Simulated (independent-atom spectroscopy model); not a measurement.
**X-ray reflectivity of MoSe₂ / Sc / Zr / Si**

Model calculation of the specular X-ray reflectivity by Parratt recursion with Névot-Croce roughness and Henke factors; no beam divergence or background; θ is the grazing angle of incidence, not 2θ. Photon energy 8047.8 eV; layers from the top.

```csv
layer,density (g/cm³),thickness (nm),roughness of its top (nm)
MoSe₂,6.65,39.6,0.94
Sc,2.9,5.73,0.49
Zr,5.9,38.5,0.16
Si,2.33,substrate,0.86
```

(θ (°), log₁₀ R): (0.060, -0.01), (0.070, -0.01), (0.080, -0.01), (0.090, -0.01), (0.100, -0.01), (0.110, -0.01), (0.120, -0.02), (0.130, -0.02), (0.140, -0.02), (0.150, -0.02), (0.160, -0.02), (0.170, -0.02), (0.180, -0.03), (0.190, -0.03), (0.200, -0.03), (0.210, -0.03), (0.220, -0.04), (0.230, -0.04), (0.240, -0.04), (0.250, -0.05), (0.260, -0.05), (0.270, -0.05), (0.280, -0.06), (0.290, -0.07), (0.300, -0.07), (0.310, -0.09), (0.320, -0.11), (0.330, -0.13), (0.340, -0.18), (0.350, -0.32), (0.360, -0.67), (0.370, -0.81), (0.380, -0.56), (0.390, -0.68), (0.400, -1.04), (0.410, -1.53), (0.420, -1.65), (0.430, -1.05), (0.440, -0.87), (0.450, -0.99), (0.460, -1.38), (0.470, -1.89), (0.480, -2.29), (0.490, -2.12), (0.500, -1.52), (0.510, -1.26), (0.520, -1.26), (0.530, -1.51), (0.540, -2.02), (0.550, -2.55), (0.560, -2.65), (0.570, -2.55), (0.580, -2.04), (0.590, -1.71), (0.600, -1.63), (0.610, -1.78), (0.620, -2.19), (0.630, -2.83), (0.640, -2.84), (0.650, -2.79)

The reflectivity stays below one half from 0.35° on. Away from its ends the grid shows 5 minima deeper than 0.02 in log₁₀ R, and log₁₀ R is -2.8 at 0.65°.
